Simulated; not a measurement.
Problem. Name crystals whose computed values (DFT-PBEsol with PAW potentials) fall in these windows: Θ_D (K) 210 to 270; HSE06 gap (eV) 1.2 to 1.7; electron conductivity mass (mₑ) 0.24 to 0.31.

Solution. 

| crystal | Θ_D (K) | HSE06 gap (eV) | electron conductivity mass (mₑ) |
|---|---|---|---|
| MgTe, NiAs type | 245 | 1.50 | 0.28 |
Others may fit too.

Standing as an ambient phase not checked: MgTe, NiAs type. The cell was relaxed under the symmetry of its start. Scalar-relativistic: spin–orbit coupling is off unless named, which matters more the heavier the elements.

Potentials: the later of the program's two PAW sets.
